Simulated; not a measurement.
Total density of states per atom from r²SCAN+D4 in a plane-wave PAW code, in 0.25 eV bins, energy from the Fermi level:

```csv
E (eV),states/eV/atom
-3.05,0.00
-2.80,0.10
-2.55,0.11
-2.30,0.13
-2.05,0.14
-1.80,0.64
-1.55,0.94
-1.30,1.68
-1.05,2.23
-0.80,1.89
-0.55,1.40
-0.30,1.32
-0.05,2.01
0.20,1.36
0.45,2.70
0.70,3.16
0.95,2.64
1.20,3.02
1.45,4.30
1.70,8.49
1.95,16.4
```

**Question.** Pick the material that matches.
A) Ga, flat triangular-type layer
B) As, flat triangular-type layer
C) La, flat triangular-type layer
D) Ti, flat triangular-type layer

**Answer.** C, La, flat triangular-type layer

Space group P6/mmm (flat triangular-type). The layer was typed in or built on a layer type; whether it exists free-standing was not checked. It is flat by the symmetry kept. The r²SCAN+D4 relaxation kept the symmetry of its start; its stability against distortions is not shown here. The final state is ferromagnetic, the only order run, not a proven ground state. Other orbital occupations within this spin state were not tried. The pairwise dispersion correction was not fitted to metals. Spin–orbit coupling is left out wherever it is not named.

Potentials: the later of the program's two PAW sets.
